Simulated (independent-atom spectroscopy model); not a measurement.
Simulated: angle-resolved photoelectron peak ratio of a uniform film on a substrate, with effective attenuation lengths from TPP-2M inelastic mean free paths (nominal band gaps) corrected for elastic scattering by the single-scattering albedo, Dirac-Hartree-Slater cross sections, magic-angle geometry in the dipole approximation. Angles are from the surface normal. Film HfN (12.49 g/cm³) on SrTiO₃ (5.12 g/cm³), photon energy 1253.6 eV, peaks Hf 4d5/2 (film) and O 1s (substrate).

Attenuation lengths: 1.30 nm for the film peak in the film, 0.992 nm for the substrate peak in the film and 1.25 nm in the substrate.

Q: The model is R = R∞·[1 − exp(−d/(L_f cos θ))]/exp(−d/(L_s cos θ)), with L_f and L_s the lengths of the film and substrate peaks in the film, and R∞ = 2.111 the ratio of the two bulk signals. How thick is the film?

```
emission angle (°)  film/substrate ratio
                 0                  1.11
                10                  1.14
                20                  1.21
                30                  1.35
                40                  1.61
                45                  1.80
                50                  2.08
                55                  2.48
```

A: d = 0.50 nm. At normal emission 1 − exp(−d/L_f) = 0.319 and exp(−d/L_s) = 0.604, which gives R ≈ 1.11.
